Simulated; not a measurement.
Given:

W3N in space group Fm-3m (No. 225; N on 4a, W on 4b, W on 8c), a = 6.102 Å, b = 6.102 Å, c = 6.102 Å, α = 90.00°, β = 90.00°, γ = 90.00°; the cell used has 4 atoms.

This is the r²SCAN-relaxed structure.

All from r²SCAN (plane waves, PAW), unless another level is named. Predict the electronic character.

metallic (no gap).

Predict the density of states at the Fermi level.

0.99 states/eV per atom (mean over ±0.08 eV).

Predict the formation energy from the elements (no fitted shifts).

1.53 eV/atom.

Next, the gap with spin–orbit coupling?

none (metallic).

A made-up cell: these elements were put on the sites of a structure type; neither database checked (COD, Materials Project) lists it. Its standing as an ambient phase is unchecked. The cell was relaxed with r²SCAN under the symmetry of its start. At this level the phase is mechanically unstable. No spin polarisation was allowed. With an odd number of electrons in the cell and no spin polarisation, the count alone makes it a metal. The references are the lowest solids computed at this level, not always the standard phases (solids in place of the gases). Spin–orbit coupling is left out wherever it is not named.

Potentials: the earlier of the program's two PAW sets. The files were generated under PBE; for other functionals the program regenerates the frozen cores, and for LDA and PBEsol the local potential too.
